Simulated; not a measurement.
## PdCl$_{2}$: computed property card

PdCl2:
```yaml
crystal:
  lattice:
    - [3.54609, 0.00000, 0.00000]
    - [0.00000, 10.50831, 0.00000]
    - [0.00000, 0.00000, 3.34665]
  atoms:
    - { symbol: Pd, position: [0.00000, 0.00000, 0.50000] }
    - { symbol: Pd, position: [0.50000, 0.50000, 0.00000] }
    - { symbol: Cl, position: [0.63933, 0.63926, 0.50000] }
    - { symbol: Cl, position: [0.36067, 0.36074, 0.50000] }
    - { symbol: Cl, position: [0.86067, 0.13926, 0.00000] }
    - { symbol: Cl, position: [0.13933, 0.86074, 0.00000] }
```

Space group Pnnm (No. 58); conventional cell a = 3.546 Å, b = 10.508 Å, c = 3.347 Å, α = β = γ = 90.00°.

Method: plane-wave PAW LDA. Structure relaxed to zero pressure with the same functional. Other levels are named where they apply.

Cell and energy:

Volume per atom: 20.78 Å³
Density: 4.72 g/cm³
Formation energy from the elements (no fitted shifts): -0.43 eV/atom

Electronic structure:

* **Band gap**: 0.53 eV (indirect)
* **Valence-band maximum**: at Γ
* **Conduction-band minimum**: on the Γ–Z line, 54 % of the way from Γ (k = 0.000, 0.000, 0.271 in fractions of the reciprocal vectors) (2 equivalent valleys)
* **Smallest direct gap on the standard path**: 1.09 eV
* **Electron effective mass**: 0.37, 0.76, 4.0 mₑ (principal values)
* **Electron effective mass with spin–orbit coupling**: 0.37, 0.77, 4.1 mₑ (principal values)
* **Hole effective mass**: 1.3, 1.9, 1.9 mₑ (principal values)
* **Hole effective mass with spin–orbit coupling**: 1.4, 1.9, 1.9 mₑ (principal values)
* **HSE06 gap on the LDA cell**: 2.24 eV
* **Gap with spin–orbit coupling**: 0.53 eV

Mechanics:

Bulk modulus (Birch–Murnaghan fit): 18.4 GPa
Pressure derivative B′: 8.9

Dielectric response:

Electronic dielectric constant ε∞ (DFPT): 4.24 (xx), 7.06 (yy), 8.90 (zz)
Born charges (a third of the trace): Pd +1.25, Cl -0.63 e

Charges:

* **Bader charges**: Pd +0.55, Cl -0.28 e

The workflow started from a Materials Project entry (that database holds measured and hypothetical structures alike); the Crystallography Open Database files this formula in space group No. 58, but the cells were not matched. Whether it is the stable phase at ambient conditions was not checked. The cell was relaxed with LDA under the symmetry of its start; its stability against distortions is not shown here. No spin polarisation was allowed. A crystal of weakly bound chains computed without a dispersion correction: the cell and the soft elastic constants depend strongly on that. The references are the lowest solids computed at this level, not always the standard phases (solids in place of the gases). Spin–orbit coupling is left out wherever it is not named.

Potentials: the later of the program's two PAW sets.
